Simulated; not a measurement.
SiO₂:
```cif
data_O8Si4
_chemical_formula_sum 'Si4 O8'
_space_group_name_H-M_alt 'P 1'
_space_group_IT_number 1
_cell_length_a 5.03718
_cell_length_b 5.03718
_cell_length_c 8.13527
_cell_angle_alpha 90.000
_cell_angle_beta 90.000
_cell_angle_gamma 121.809
loop_
_space_group_symop_operation_xyz
  'x, y, z'
loop_
_atom_site_label
_atom_site_type_symbol
_atom_site_fract_x
_atom_site_fract_y
_atom_site_fract_z
_atom_site_occupancy
Si1 Si 0.43304 0.76064 0.06280 1
Si2 Si 0.56696 0.23936 0.56280 1
Si3 Si 0.76064 0.43304 0.93720 1
Si4 Si 0.23936 0.56696 0.43720 1
O1 O 0.12903 0.56803 0.94813 1
O2 O 0.87097 0.43197 0.44813 1
O3 O 0.56803 0.12903 0.05187 1
O4 O 0.43197 0.87097 0.55187 1
O5 O 0.65407 0.34593 0.75000 1
O6 O 0.34593 0.65407 0.25000 1
O7 O 0.30239 0.30239 0.50000 1
O8 O 0.69761 0.69761 0.00000 1
```

Relaxed with LDA.

Q: Which orbitals make up the states near the band edges in DFT-LDA with PAW potentials?

A: Top 1 eV of the valence band: O 2p 97 %. Bottom 1 eV of the conduction band: Si 3s 36 %, O 2s 19 %, Si 3p 17 %, outside the projected shells 24 %. Projections are on Löwdin-orthogonalised atomic valence shells; empty p or d shells of many metals are not among them.

Q: Tabulate the density of states.

A: States/eV per cell of 12 atoms, in 0.25 eV bins, energy from the valence-band maximum.

```csv
E (eV),total,O 2p,Si 3p,O 2s
-7.85,2.27,1.57,0.16,0.11
-7.60,0.69,0.48,0.06,0.03
-7.35,0.51,0.36,0.05,0.02
-7.10,2.14,1.52,0.21,0.10
-6.85,2.99,2.15,0.33,0.13
-6.60,3.36,2.45,0.42,0.13
-6.35,3.67,2.71,0.52,0.12
-6.10,2.39,1.79,0.41,0.05
-5.85,1.05,0.79,0.22,0.01
-5.60,6.90,5.29,1.46,0.03
-5.35,14.23,11.09,2.89,0.05
-5.10,10.64,8.44,2.03,0.03
-4.85,0.13,0.10,0.02,0.00
-4.60,0.00,0.00,0.00,0.00
-4.35,0.00,0.00,0.00,0.00
-4.10,0.00,0.00,0.00,0.00
-3.85,0.00,0.00,0.00,0.00
-3.60,0.00,0.00,0.00,0.00
-3.35,0.00,0.00,0.00,0.00
-3.10,10.31,8.37,1.24,0.49
-2.85,13.17,11.30,1.08,0.50
-2.60,7.47,6.61,0.46,0.23
-2.35,12.61,11.61,0.46,0.22
-2.10,5.86,5.34,0.25,0.13
-1.85,16.70,15.43,0.69,0.22
-1.60,11.29,10.54,0.38,0.13
-1.35,5.62,5.29,0.15,0.06
-1.10,8.06,7.64,0.18,0.10
-0.85,7.92,7.58,0.13,0.07
-0.60,14.03,13.52,0.20,0.12
-0.35,9.73,9.47,0.09,0.07
-0.10,5.24,5.14,0.03,0.03
0.15,0.00,0.00,0.00,0.00
0.40,0.00,0.00,0.00,0.00
0.65,0.00,0.00,0.00,0.00
0.90,0.00,0.00,0.00,0.00
1.15,0.00,0.00,0.00,0.00
1.40,0.00,0.00,0.00,0.00
1.65,0.00,0.00,0.00,0.00
1.90,0.00,0.00,0.00,0.00
2.15,0.00,0.00,0.00,0.00
2.40,0.00,0.00,0.00,0.00
2.65,0.00,0.00,0.00,0.00
2.90,0.00,0.00,0.00,0.00
3.15,0.00,0.00,0.00,0.00
3.40,0.00,0.00,0.00,0.00
3.65,0.00,0.00,0.00,0.00
3.90,0.00,0.00,0.00,0.00
4.15,0.00,0.00,0.00,0.00
4.40,0.00,0.00,0.00,0.00
4.65,0.00,0.00,0.00,0.00
4.90,0.00,0.00,0.00,0.00
5.15,0.00,0.00,0.00,0.00
5.40,0.00,0.00,0.00,0.00
5.65,0.09,0.00,0.00,0.02
5.90,0.30,0.01,0.03,0.06
6.15,0.50,0.02,0.08,0.09
6.40,0.63,0.03,0.13,0.12
6.65,0.68,0.04,0.17,0.13
6.90,0.91,0.06,0.26,0.17
7.15,1.11,0.08,0.34,0.20
7.40,1.32,0.10,0.44,0.23
7.65,1.64,0.13,0.57,0.29
7.90,2.13,0.17,0.78,0.37
8.15,2.36,0.19,0.92,0.39
8.40,2.93,0.24,1.16,0.46
8.65,2.65,0.22,1.18,0.34
8.90,8.65,0.65,4.02,0.97
9.15,7.68,0.52,3.72,0.94
9.40,7.07,0.59,3.63,0.85
9.65,8.65,0.73,4.35,0.93
9.90,7.76,0.79,3.88,0.77
10.15,5.70,0.57,2.76,0.56
10.40,8.99,0.93,4.16,0.62
```

Space group C222_1. The first step of the workflow began from a Materials Project structure, measured or hypothetical; the Crystallography Open Database files this formula in space group No. 20, but the cells were not matched. It is not the phase usual at ambient conditions (space group No. 92, 152, 154). Symmetry was held in the LDA relaxation; phonons on a q-mesh show weakly imaginary modes.

Potentials: the later of the program's two PAW sets.
